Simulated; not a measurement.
Ta₂C and its competing phases

Level of theory: DFT PBE, scalar-relativistic, plane waves, PAW. Settings: cutoff 420 eV, Γ-centred meshes spaced at most about 0.3 Å⁻¹, and about 0.25 Å⁻¹ or finer for metals (2π included), Gaussian smearing. No spin polarisation.

The zero of energy is the elements' standard structures at the same level; no fitted shifts are applied.

Temperature and zero-point effects are left out. These runs have no spin–orbit coupling, which can matter for Ta. The reference form of C is held partly by dispersion forces, which this level lacks.

The competitors are the elements and 4 reference phases of this chemical system (from databases or known types: Ta2C, Ta3C2, Ta4C3, TaC), relaxed at the same level; other known phases may be missing.

The candidate was reached from: Si2Mo type (I4/mmm).

```xyz
3
Lattice="-1.4188 1.4188 5.0574 1.4188 -1.4188 5.0574 1.4188 1.4188 -5.0574" Properties=species:S:1:pos:R:3 pbc="T T T"
Ta    0.0000    0.0000    3.7347
Ta    0.0000    0.0000    6.3800
C     0.0000    0.0000    0.0000
```

Task: Is it stable, and against what?

Result: Not the lowest form: another structure of the same formula lies lower. Its formation energy is 0.260 eV/atom. The lowest competing phase at this composition is this:

```
phase      space group  source  share of atoms  ΔE_f (eV/atom)
 Ta2C  P-3m1 (No. 164)     COD          1.0000          -0.617
```

The candidate lies 0.88 eV/atom above this phase. The candidate matches no cell in the subsets of the Crystallography Open Database and the Materials Project at hand. A phase this far over the hull is unlikely to be made.
